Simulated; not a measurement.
# Two-dimensional Mo₂CCl₂, first-principles data

Mo2CCl2:
```yaml
crystal:
  lattice:
    - [3.12934, 0.00000, 0.00000]
    - [-1.56467, 2.71009, 0.00000]
    - [0.00000, 0.00000, 38.00000]
  atoms:
    - { symbol: Cl, position: [0.00000, 0.00000, 0.42055] }
    - { symbol: Mo, position: [0.66667, 0.33333, 0.46970] }
    - { symbol: C, position: [0.00000, 0.00000, 0.50000] }
    - { symbol: Mo, position: [0.33333, 0.66667, 0.53030] }
    - { symbol: Cl, position: [0.00000, 0.00000, 0.57945] }
```
Free-standing layer in the xy plane with vacuum along z and no interaction between images.

Method: PBE (plane waves, PAW). Lattice and atoms are relaxed at this level; other levels are named.

Structure:

```
Property                                    Result
-------------------------------------  -----------
In-plane lattice                       a = 3.129 Å
Distance between the outermost nuclei       6.04 Å
```

Electronic structure:

```
Property                         Value
----------------------------  --------
Electronic character          metallic
Work function                  4.77 eV
Gap with spin–orbit coupling      none
```

Phonons:

```
Item                                              Result
-----------------------------  -------------------------
Highest zone-centre frequency                   573 cm⁻¹
Dynamical stability at Γ       no clearly imaginary mode
```

Space group P-3m1 (M2XT2 MXene (hcp sites)-type). The layer was typed in or built on a layer type; whether it exists free-standing was not checked. The PBE relaxation kept the symmetry of its start. The run is not spin-polarised. As this level gives no gap, phonon frequencies hold no LO–TO term and depend on the k-mesh and smearing (Fermi–Dirac, 0.1 eV here). Scalar-relativistic: spin–orbit coupling is off unless named, which matters more the heavier the elements.

Potentials: the later of the program's two PAW sets.
